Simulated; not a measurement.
A run. Input:

Input:
```yaml
crystal:
  lattice:
    - [11.0806107839, 0.0, 0.0]
    - [0.0, 8.9472670209, 0.0]
    - [0.0, 0.0, 5.5370029458]
  atoms:
    - { symbol: Si, position: [0.3678053602, 0.1036531982, 0.6036232415] }
    - { symbol: Si, position: [0.6321946398, 0.8963468018, 0.3963767585] }
    - { symbol: Si, position: [0.1321946398, 0.3963468018, 0.1036232415] }
    - { symbol: Si, position: [0.8678053602, 0.6036531982, 0.8963767585] }
    - { symbol: Si, position: [0.8678053602, 0.3963468018, 0.3963767585] }
    - { symbol: Si, position: [0.1321946398, 0.6036531982, 0.6036232415] }
    - { symbol: Si, position: [0.6321946398, 0.1036531982, 0.8963767585] }
    - { symbol: Si, position: [0.3678053602, 0.8963468018, 0.1036232415] }
    - { symbol: Si, position: [0.1795817607, 0.0628931523, 0.9131198986] }
    - { symbol: Si, position: [0.8204182393, 0.9371068477, 0.0868801014] }
    - { symbol: Si, position: [0.3204182393, 0.4371068477, 0.4131198986] }
    - { symbol: Si, position: [0.6795817607, 0.5628931523, 0.5868801014] }
    - { symbol: Si, position: [0.6795817607, 0.4371068477, 0.0868801014] }
    - { symbol: Si, position: [0.3204182393, 0.5628931523, 0.9131198986] }
    - { symbol: Si, position: [0.8204182393, 0.0628931523, 0.5868801014] }
    - { symbol: Si, position: [0.1795817607, 0.9371068477, 0.4131198986] }
    - { symbol: Si, position: [0.4260082873, 0.7058235058, 0.5577935322] }
    - { symbol: Si, position: [0.5739917127, 0.2941764942, 0.4422064678] }
    - { symbol: Si, position: [0.0739917127, 0.7941764942, 0.0577935322] }
    - { symbol: Si, position: [0.9260082873, 0.2058235058, 0.9422064678] }
    - { symbol: Si, position: [0.9260082873, 0.7941764942, 0.4422064678] }
    - { symbol: Si, position: [0.0739917127, 0.2058235058, 0.5577935322] }
    - { symbol: Si, position: [0.5739917127, 0.7058235058, 0.9422064678] }
    - { symbol: Si, position: [0.4260082873, 0.2941764942, 0.0577935322] }
    - { symbol: Ru, position: [0.5, 0.9239041409, 0.75] }
    - { symbol: Ru, position: [0.5, 0.0760958591, 0.25] }
    - { symbol: Ru, position: [0.0, 0.5760958591, 0.25] }
    - { symbol: Ru, position: [0.0, 0.4239041409, 0.75] }
    - { symbol: Ru, position: [0.5, 0.4601700392, 0.75] }
    - { symbol: Ru, position: [0.5, 0.5398299608, 0.25] }
    - { symbol: Ru, position: [0.0, 0.0398299608, 0.25] }
    - { symbol: Ru, position: [0.0, 0.9601700392, 0.75] }
    - { symbol: Ru, position: [0.2544204598, 0.3122592118, 0.7629136317] }
    - { symbol: Ru, position: [0.7455795402, 0.6877407882, 0.2370863683] }
    - { symbol: Ru, position: [0.2455795402, 0.1877407882, 0.2629136317] }
    - { symbol: Ru, position: [0.7544204598, 0.8122592118, 0.7370863683] }
    - { symbol: Ru, position: [0.7544204598, 0.1877407882, 0.2370863683] }
    - { symbol: Ru, position: [0.2455795402, 0.8122592118, 0.7629136317] }
    - { symbol: Ru, position: [0.7455795402, 0.3122592118, 0.7370863683] }
    - { symbol: Ru, position: [0.2544204598, 0.6877407882, 0.2629136317] }
kpoints:
  mp_grid: { grid: [3, 3, 5] }
hamiltonian:
  xc: r2scan
  pseudopotentials: { kind: paw }
scf:
  occupations: { method: gaussian, width: 0.01 }
relax:
  f_tol: 0.01
  max_steps: 60
  cell: { stress_tol: 0.015 }
output: { eigenvalues: true }
```

Output (shortened):

```
Pseudopotential: Si, paw, valence charge 4
Pseudopotential: Ru, paw, valence charge 16
Functional definition: r2SCAN
Crystal: 40 atoms, lattice volume = 548.945 Å³
Basis set: ecut = 500 eV, 13909 PW (Γ), exchange–correlation on 324×288×180 points (64 copies of the dense FFT grid, shifted against one another)
Bands: 216, of which v1, the nominal top of the filled ones, is band 176 counted from 1 (175 counted from 0)
Symmetry: 8 space group operations
Space group: Pbcn (ITA 60), of the structure as read, at distance tolerance 8.2e-5 Å
k-points: 12 of 45
SCF 1 converged in 10 iterations: F = -109613.818271 eV  dr2 = 3.43e-9
relax step   1: F+E_penalty+E_count = -109613.81827072 eV  Δ(F+E_penalty+E_count) = +0.000e0 eV  max|allowed force component| = 6.842e-3 eV/Å  Δτ_max = 0.0000 Å  P = +0.035 GPa  Ω = 548.945 Å³  (10 SCF iters, dr2 threshold 1.00e-7 eV, accepted)
Crystal: 40 atoms, lattice volume = 549.044 Å³
Basis set: ecut = 500 eV, 13917 PW (Γ), exchange–correlation on 324×288×180 points (64 copies of the dense FFT grid, shifted against one another)
SCF 2 converged in 8 iterations: F = -109613.818402 eV  dr2 = 1.75e-10
relax step   2: F+E_penalty+E_count = -109613.81840168 eV  Δ(F+E_penalty+E_count) = -1.310e-4 eV  max|allowed force component| = 6.434e-3 eV/Å  Δτ_max = 0.0013 Å  P = -0.004 GPa  Ω = 549.044 Å³  energy of the carried Pulay correction = -3.225e-5 eV  (8 SCF …
Crystal: 40 atoms, lattice volume = 549.126 Å³
SCF 3 converged in 8 iterations: F = -109613.818604 eV  dr2 = 4.74e-10
relax step   3: F+E_penalty+E_count = -109613.81860425 eV  Δ(F+E_penalty+E_count) = -2.026e-4 eV  max|allowed force component| = 5.368e-3 eV/Å  Δτ_max = 0.0030 Å  P = -0.035 GPa  Ω = 549.126 Å³  energy of the carried Pulay correction = -5.877e-5 eV  (8 SCF …
Crystal: 40 atoms, lattice volume = 548.999 Å³
SCF 4 converged in 8 iterations: F = -109613.818665 eV  dr2 = 2.17e-9
relax step   4: F+E_penalty+E_count = -109613.81866454 eV  Δ(F+E_penalty+E_count) = -6.030e-5 eV  max|allowed force component| = 1.546e-2 eV/Å  Δτ_max = 0.0086 Å  P = +0.031 GPa  Ω = 548.999 Å³  energy of the carried Pulay correction = -1.693e-5 eV  (8 SCF …
Crystal: 40 atoms, lattice volume = 549.037 Å³
SCF 5 converged in 7 iterations: F = -109613.818818 eV  dr2 = 1.28e-8
relax step   5: F+E_penalty+E_count = -109613.81881757 eV  Δ(F+E_penalty+E_count) = -1.530e-4 eV  max|allowed force component| = 1.710e-3 eV/Å  Δτ_max = 0.0031 Å  P = +0.003 GPa  Ω = 549.037 Å³  energy of the carried Pulay correction = -2.976e-5 eV  (7 SCF …
Crystal: 40 atoms, lattice volume = 549.037 Å³
SCF 6 converged in 6 iterations: F = -109613.818858 eV  dr2 = 1.83e-11
relax step   6: F+E_penalty+E_count = -109613.81885818 eV  Δ(F+E_penalty+E_count) = -4.060e-5 eV  max|allowed force component| = 1.708e-3 eV/Å  Δτ_max = 0.0000 Å  P = +0.004 GPa  Ω = 549.037 Å³  stress off target by 6.70e-3 GPa  SCF on the basis re-selected …
SCF converged after 6 iterations
Stability not checked: this state was not tested for a lower state beside it, because too few of the mixer's solves of this state at the end of the SCF gave a …
Free energy (F): -109613.818858 eV
Harris-Foulkes:  -109613.818858 eV  (|F-HF|=8.73e-11)
Internal energy: -109613.818858 eV  (E = F + TS)
E sigma→0 (E₀):  -109613.818858 eV
Fermi energy:    15.932628 eV
--- Per-component energies (eV) ---
  E_band       = -2123.320061
  E_kinetic    = 9303.667071
  E_local      = -31388.147300  (includes V_loc(G=0)·N_el)
  E_nonlocal   = 6066.085160
  E_hartree    = 11401.745114
  E_xc         = -4232.596846
  E_vxc        = -5547.893236  (∫ρ·V_xc dr)
  E_paw        = -68131.975223  (= ΣΔE_a)
  E_vpaw       = -3718.839472  (= ΣTr[D̂ρ^β])
  E_aug_tail   = 0.001558  (compensation charges beyond the density's cutoff)
  E_vtau       = 358.316006  (kinetic-family band-sum trace: ∫τ·v_τ [+ j·A + Jᵃ·Aᵃ] dr)
  E_ewald      = -32625.788711
  E_core_change = -6.809681  (= ΣΔE_core)
  E_smearing   =  0.000000  (= −TS)
  E_closure    =  0.000000  (closes the sum)
  Σ components = -109613.818858   (vs F -109613.818858, Δ=0.00e0)
--- Forces (eV/Å), atoms counted from 1 ---
  atom   1  Si    -0.00044325     0.00039786     0.00043250
  atom   2  Si     0.00044325    -0.00039786    -0.00043250
  atom   3  Si     0.00044325    -0.00039786     0.00043250
  atom   4  Si    -0.00044325     0.00039786    -0.00043250
  atom   5  Si    -0.00044325    -0.00039786    -0.00043250
  atom   6  Si     0.00044325     0.00039786     0.00043250
  atom   7  Si     0.00044325     0.00039786    -0.00043250
  atom   8  Si    -0.00044325    -0.00039786     0.00043250
  atom   9  Si    -0.00000696    -0.00077479    -0.00075809
  atom  10  Si     0.00000696     0.00077479     0.00075809
  atom  11  Si     0.00000696     0.00077479    -0.00075809
  atom  12  Si    -0.00000696    -0.00077479     0.00075809
  atom  13  Si    -0.00000696     0.00077479     0.00075809
  atom  14  Si     0.00000696    -0.00077479    -0.00075809
  atom  15  Si     0.00000696    -0.00077479     0.00075809
  atom  16  Si    -0.00000696     0.00077479    -0.00075809
  atom  17  Si    -0.00123147    -0.00057746    -0.00003117
  atom  18  Si     0.00123147     0.00057746     0.00003117
  atom  19  Si     0.00123147     0.00057746    -0.00003117
  atom  20  Si    -0.00123147    -0.00057746     0.00003117
  atom  21  Si    -0.00123147     0.00057746     0.00003117
  atom  22  Si     0.00123147    -0.00057746    -0.00003117
  atom  23  Si     0.00123147    -0.00057746     0.00003117
  atom  24  Si    -0.00123147     0.00057746    -0.00003117
  atom  25  Ru     0.00000000     0.00170759     0.00000000
  atom  26  Ru     0.00000000    -0.00170759     0.00000000
  atom  27  Ru     0.00000000    -0.00170759     0.00000000
  atom  28  Ru     0.00000000     0.00170759     0.00000000
  atom  29  Ru     0.00000000    -0.00097647     0.00000000
  atom  30  Ru     0.00000000     0.00097647     0.00000000
  atom  31  Ru     0.00000000     0.00097647     0.00000000
  atom  32  Ru     0.00000000    -0.00097647     0.00000000
  atom  33  Ru     0.00030772    -0.00036820    -0.00109120
  atom  34  Ru    -0.00030772     0.00036820     0.00109120
  atom  35  Ru    -0.00030772     0.00036820    -0.00109120
  atom  36  Ru     0.00030772    -0.00036820     0.00109120
  atom  37  Ru     0.00030772     0.00036820     0.00109120
  atom  38  Ru    -0.00030772    -0.00036820    -0.00109120
  atom  39  Ru    -0.00030772    -0.00036820     0.00109120
  atom  40  Ru     0.00030772     0.00036820    -0.00109120
  max |Σ_I F_I| component: 2.39e-18 eV/Å
--- Stress (GPa, compression-positive) ---
        0.001028       0.000000       0.000000
        0.000000       0.006700       0.000000
        0.000000       0.000000       0.002775
  P = ⅓ Tr σ = 0.0035 GPa (0.035 kbar)
--- Band table (eV; the first three rows and the last of 12) ---
  k-point 0: bands = ["-59.1886", "-59.1884", "-59.1883", "-59.1881", "-59.1708", "-59.1707", "-59.1704", "-59.1703", "-59.0831", "-59.0831", "-59.0522", "-59.0522", "-58.8383", "-58.8383", "-58.8270", "-58.8270", "-28.6238", "-28.6173", "-28.6173", …
  k-point 1: bands = ["-59.1869", "-59.1867", "-59.1866", "-59.1864", "-59.1725", "-59.1724", "-59.1721", "-59.1721", "-59.0801", "-59.0801", "-59.0551", "-59.0551", "-58.8373", "-58.8373", "-58.8281", "-58.8281", "-28.6118", "-28.6083", "-28.6067", …
  k-point 2: bands = ["-59.1824", "-59.1823", "-59.1821", "-59.1820", "-59.1769", "-59.1769", "-59.1765", "-59.1765", "-59.0724", "-59.0724", "-59.0629", "-59.0629", "-58.8344", "-58.8344", "-58.8309", "-58.8309", "-28.5877", "-28.5860", "-28.5818", …
  k-point 11: bands = ["-59.1823", "-59.1823", "-59.1821", "-59.1821", "-59.1768", "-59.1768", "-59.1766", "-59.1766", "-59.0724", "-59.0724", "-59.0629", "-59.0629", "-58.8344", "-58.8344", "-58.8309", "-58.8309", "-28.5864", "-28.5852", "-28.5837", …
--- Relaxed structure (5 steps of the walk, 5 accepted, 1 SCFs on fresh bases) ---
  F+E_penalty+E_count = -109613.81885818 eV   max|allowed force component| = 1.708e-3 eV/Å   (the final SCF, on the basis selected at the relaxed cell)
  cell:  # Å, volume = 549.0372 Å³
    - [11.084553312468053, 0.0, 0.0]
    - [0.0, 8.946037986791028, 0.0]
    - [0.0, 0.0, 5.536723085672949]
  atoms:
    - { symbol: Si, position: [0.36722287256881025, 0.10281823308493375, 0.6035421975830475] }
    - { symbol: Si, position: [0.6327771274311896, 0.8971817669150663, 0.3964578024169524] }
    - { symbol: Si, position: [0.13277712743118963, 0.3971817669150663, 0.10354219758304749] }
    - { symbol: Si, position: [0.8672228725688103, 0.6028182330849338, 0.8964578024169524] }
    - { symbol: Si, position: [0.8672228725688103, 0.3971817669150663, 0.3964578024169524] }
    - { symbol: Si, position: [0.13277712743118963, 0.6028182330849338, 0.6035421975830475] }
    - { symbol: Si, position: [0.6327771274311896, 0.10281823308493375, 0.8964578024169524] }
    - { symbol: Si, position: [0.36722287256881025, 0.8971817669150663, 0.10354219758304749] }
    - { symbol: Si, position: [0.1792086300303754, 0.06312361119284468, 0.9132138358775639] }
    - { symbol: Si, position: [0.8207913699696247, 0.9368763888071555, 0.08678616412243621] }
    - { symbol: Si, position: [0.32079136996962454, 0.43687638880715535, 0.41321383587756366] }
    - { symbol: Si, position: [0.6792086300303752, 0.5631236111928448, 0.5867861641224362] }
    - { symbol: Si, position: [0.6792086300303752, 0.43687638880715535, 0.08678616412243621] }
    - { symbol: Si, position: [0.32079136996962454, 0.5631236111928448, 0.9132138358775639] }
    - { symbol: Si, position: [0.8207913699696247, 0.06312361119284468, 0.5867861641224362] }
    - { symbol: Si, position: [0.1792086300303754, 0.9368763888071555, 0.41321383587756366] }
    - { symbol: Si, position: [0.4261145962867475, 0.706152969548545, 0.557236165855371] }
    - { symbol: Si, position: [0.5738854037132524, 0.2938470304514549, 0.44276383414462894] }
    - { symbol: Si, position: [0.07388540371325227, 0.793847030451455, 0.05723616585537088] }
    - { symbol: Si, position: [0.9261145962867476, 0.20615296954854512, 0.9427638341446292] }
    - { symbol: Si, position: [0.9261145962867476, 0.793847030451455, 0.44276383414462894] }
    - { symbol: Si, position: [0.07388540371325227, 0.20615296954854512, 0.557236165855371] }
    - { symbol: Si, position: [0.5738854037132524, 0.706152969548545, 0.9427638341446292] }
    - { symbol: Si, position: [0.4261145962867475, 0.2938470304514549, 0.05723616585537088] }
    - { symbol: Ru, position: [0.49999999999999994, 0.9238403629557063, 0.7499999999999999] }
    - { symbol: Ru, position: [0.49999999999999994, 0.07615963704429386, 0.24999999999999997] }
    - { symbol: Ru, position: [0.0, 0.5761596370442938, 0.24999999999999997] }
    - { symbol: Ru, position: [0.0, 0.42384036295570604, 0.7499999999999999] }
    - { symbol: Ru, position: [0.49999999999999994, 0.4600840994742301, 0.7499999999999999] }
    - { symbol: Ru, position: [0.49999999999999994, 0.5399159005257699, 0.24999999999999997] }
    - { symbol: Ru, position: [0.0, 0.039915900525769876, 0.24999999999999997] }
    - { symbol: Ru, position: [0.0, 0.9600840994742299, 0.7499999999999999] }
    - { symbol: Ru, position: [0.25435364446287134, 0.3122990393924775, 0.7628801076849826] }
    - { symbol: Ru, position: [0.7456463555371282, 0.6877009606075226, 0.23711989231501734] }
    - { symbol: Ru, position: [0.24564635553712857, 0.18770096060752248, 0.2628801076849826] }
    - { symbol: Ru, position: [0.7543536444628716, 0.8122990393924775, 0.7371198923150174] }
    - { symbol: Ru, position: [0.7543536444628716, 0.18770096060752248, 0.23711989231501734] }
    - { symbol: Ru, position: [0.24564635553712857, 0.8122990393924775, 0.7628801076849826] }
    - { symbol: Ru, position: [0.7456463555371282, 0.3122990393924775, 0.7371198923150174] }
    - { symbol: Ru, position: [0.25435364446287134, 0.6877009606075226, 0.2628801076849826] }
```

Cost: about 24 core-minutes (a rough figure) on shared cores.

The workflow started from a Materials Project entry (that database holds measured and hypothetical structures alike); the Crystallography Open Database files this formula in space group No. 60, but the cells were not matched. Its standing as an ambient phase is unchecked. The r²SCAN relaxation kept the symmetry of its start; its stability against distortions is not shown here. The run is not spin-polarised. Scalar-relativistic: spin–orbit coupling is off unless named, which matters more the heavier the elements.

Potentials: the later of the program's two PAW sets.

The program is a plane-wave DFT code.
